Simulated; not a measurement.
BeS:
```
CELL_PARAMETERS angstrom
      3.42332     0.00000     0.00000
     -1.71166     2.96468     0.00000
      0.00000     0.00000     7.74601
ATOMIC_POSITIONS crystal
  Be 0.00000 0.50000 0.33333
  Be 0.50000 0.50000 0.66667
  Be 0.50000 0.00000 0.00000
  S  0.00000 0.50000 0.83333
  S  0.50000 0.50000 0.16667
  S  0.50000 0.00000 0.50000
```

x, y and z are the axes in which the lattice vectors are written.

### Question
Give the high-frequency dielectric tensor and the Born effective charge tensors of the independent atoms from DFPT, PBEsol in a plane-wave PAW code.

### Answer

ε∞:
```
6.88  0.00  0.00
0.00  6.88  0.00
0.00  0.00  7.50
```
Z* of atom 1 (Be), rows: field, columns: displacement, in e:
```
2.08  0.37  0.00
0.37  1.65  0.00
0.00  0.00  1.89
```
Z* of atom 4 (S), rows: field, columns: displacement, in e:
```
-2.02  -0.26   0.00
-0.26  -1.72   0.00
 0.00   0.00  -1.89
```

Space group P6_422. The start of the workflow was typed in or built on a structure type; neither database checked (COD, Materials Project) lists it. COD files the formula under space group No. 216. Its standing as an ambient phase is unchecked. The cell was relaxed with PBEsol under the symmetry of its start; its stability against distortions is not shown here.

Potentials: the earlier of the program's two PAW sets. The files were generated under PBE; for other functionals the program regenerates the frozen cores, and for LDA and PBEsol the local potential too.
